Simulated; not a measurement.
In plane-wave PAW LDA, Ti in the hexagonal phase (P6/mmm; Ti on 1a, Ti on 2d) relaxes to a = 4.451 Å, c = 2.771 Å.

Electronic character: metallic (no gap).

This is a known high-pressure phase of the composition, computed here at zero pressure and temperature. The cell was relaxed with LDA under the symmetry of its start; whether a distortion lowers the energy is not shown. No spin polarisation was allowed. Axis ratios of metals converge slowly with the k-mesh, so a and c are less sure than the volume.

Potentials: the later of the program's two PAW sets.
